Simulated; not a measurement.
Each is relaxed and computed with DFT-r²SCAN with PAW potentials. Which is the only metal?
A) TiO2, Pnma (Ti on 4c, O on 4c, O on 4c)
B) MnO2, Pnma (Mn on 4c, O on 4c, O on 4c)
C) GeRh, Pnma (Ge on 4c, Rh on 4c)
D) SiGe, Pmma (Si on 2e, Si on 2f, Ge on 2e, Ge on 2f)

C, GeRh, Pnma (Ge on 4c, Rh on 4c). GeRh: metal; TiO2: gap 3.56 eV (indirect); SiGe: gap 0.55 eV (indirect); MnO2: gap 1.42 eV. Spin orders computed, not proven ground states: MnO2, Pnma (Mn on 4c, O on 4c, O on 4c) antiferromagnetic. Typed or built starts, not in the databases checked: SiGe, Pmma (Si on 2e, Si on 2f, Ge on 2e, Ge on 2f). Not the usual ambient phase: TiO2, Pnma (Ti on 4c, O on 4c, O on 4c); MnO2, Pnma (Mn on 4c, O on 4c, O on 4c). Standing as an ambient phase not checked: GeRh, Pnma (Ge on 4c, Rh on 4c). All cells were relaxed under the symmetry of their starts (and spin orders); stability against distortions was not tested throughout. Cells of antiferromagnets are given as chemical subcells. Rows with no word on spin ran without spin polarisation. No Hubbard U is applied. Spin–orbit coupling is left out wherever it is not named.

Potentials: the later of the program's two PAW sets.
